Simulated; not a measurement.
Sn₄Au:
```
CELL_PARAMETERS angstrom
      3.27552    -5.81658     0.00000
      3.27552     5.81658     0.00000
      0.00000     0.00000     6.52989
ATOMIC_POSITIONS crystal
  Sn 0.46881 0.20838 0.83380
  Sn 0.53119 0.79162 0.83380
  Sn 0.20838 0.46881 0.16620
  Sn 0.79162 0.53119 0.16620
  Sn 0.03119 0.29162 0.66620
  Sn 0.96881 0.70838 0.66620
  Sn 0.29162 0.03119 0.33380
  Sn 0.70838 0.96881 0.33380
  Au 0.00000 0.00000 0.00000
  Au 0.50000 0.50000 0.50000
```

Relaxed with PBEsol. Special points in fractions of this cell's reciprocal vectors: Γ (0.000, 0.000, 0.000); Y (-0.500, 0.500, 0.000); C0 (-0.329, 0.671, 0.000); Σ0 (0.329, 0.329, 0.000); Z (0.000, 0.000, 0.500); A0 (0.329, 0.329, 0.500); E0 (-0.329, 0.671, 0.500); T (-0.500, 0.500, 0.500); S (0.000, 0.500, 0.000); R (0.000, 0.500, 0.500).

### Question
List the band energies nearest the Fermi level at these points for PBEsol with spin–orbit coupling (plane waves, PAW).

### Answer
In eV from the Fermi level; about four levels below and three above (degenerate sets whole), none deeper than 8.9 eV; points with the same levels are listed once.

| k | below | above |
|---|---|---|
| Γ | -0.32 -0.32 -0.31 -0.31 | 0.34 0.34 3.20 3.20 |
| Y | -0.47 -0.47 -0.34 -0.34 | 0.30 0.30 1.17 1.17 |
| C0 | -0.76 -0.76 -0.29 -0.29 | 0.11 0.11 0.54 0.54 |
| Z | -1.57 -1.57 -1.57 -1.57 | 2.03 2.03 2.03 2.03 |
| A0 | -0.45 -0.45 -0.17 -0.17 | 0.04 0.04 0.82 0.82 |
| T | -0.59 -0.59 -0.59 -0.59 | 0.13 0.13 0.13 0.13 |
| S | -1.43 -1.43 -1.43 -1.43 | 0.66 0.66 0.66 0.66 |
| R | -0.19 -0.19 -0.19 -0.19 | 0.61 0.61 0.61 0.61 |

Space group Ccce. The workflow started from a Materials Project entry (that database holds measured and hypothetical structures alike); the Crystallography Open Database copy checked does not list it. COD files the formula under space group No. 41. Its standing as an ambient phase is unchecked. The PBEsol relaxation kept the symmetry of its start; its stability against distortions is not shown here.

Potentials: the earlier of the program's two PAW sets. The files were generated under PBE; for other functionals the program regenerates the frozen cores, and for LDA and PBEsol the local potential too.
